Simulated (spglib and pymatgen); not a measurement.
```cif
data_Cl2Cu2
_chemical_formula_sum 'Cu2 Cl2'
_space_group_name_H-M_alt 'P63mc'
_space_group_IT_number 186
_space_group_name_Hall 'P 6c -2c'
_cell_length_a 3.78107
_cell_length_b 3.78107
_cell_length_c 6.21719
_cell_angle_alpha 90.000
_cell_angle_beta 90.000
_cell_angle_gamma 120.000
loop_
_atom_site_label
_atom_site_type_symbol
_atom_site_symmetry_multiplicity
_atom_site_Wyckoff_symbol
_atom_site_fract_x
_atom_site_fract_y
_atom_site_fract_z
_atom_site_occupancy
Cu1 Cu 2 b 0.33333 0.66667 0.37412 1
Cl1 Cl 2 b 0.33333 0.66667 0.00088 1
```

Which lines does a powder of this crystal give with Cu Kα radiation (λ = 1.54184 Å)?

Simulated powder pattern, Cu Kα, λ = 1.54184 Å (kinematic, ideal powder, no thermal factors, no anomalous dispersion; the 30 strongest lines at most, above 1 %, up to 2θ = 90°):

| 2θ (°) | d (Å) | I/Imax (%) | hkl |
|---|---|---|---|
| 27.23 | 3.275 | 100 | (1 0 -1 0) |
| 28.72 | 3.109 | 62 | (0002) |
| 30.86 | 2.897 | 100 | (1 0 -1 1) |
| 39.99 | 2.254 | 37 | (1 0 -1 2) |
| 48.13 | 1.891 | 75 | (1 1 -2 0) |
| 52.24 | 1.751 | 77 | (1 0 -1 3) |
| 56.18 | 1.637 | 11 | (2 0 -2 0) |
| 57.01 | 1.615 | 48 | (1 1 -2 2) |
| 58.28 | 1.583 | 15 | (2 0 -2 1) |
| 59.47 | 1.554 | 1.5 | (0004) |
| 64.31 | 1.449 | 8.1 | (2 0 -2 2) |
| 66.60 | 1.404 | 1.6 | (1 0 -1 4) |
| 73.75 | 1.285 | 25 | (2 0 -2 3) |
| 77.06 | 1.238 | 8.3 | (2 1 -3 0) |
| 78.86 | 1.214 | 11 | (2 1 -3 1) |
| 79.90 | 1.201 | 3.3 | (1 1 -2 4) |
| 83.09 | 1.162 | 17 | (1 0 -1 5) |
| 84.20 | 1.150 | 7.2 | (2 1 -3 2) |
| 89.87 | 1.092 | 11 | (3 0 -3 0) |

Coordinates from mp-1184046 of the Materials Project (computed, not measured). (spglib and pymatgen; tolerance 0.01 Å.)
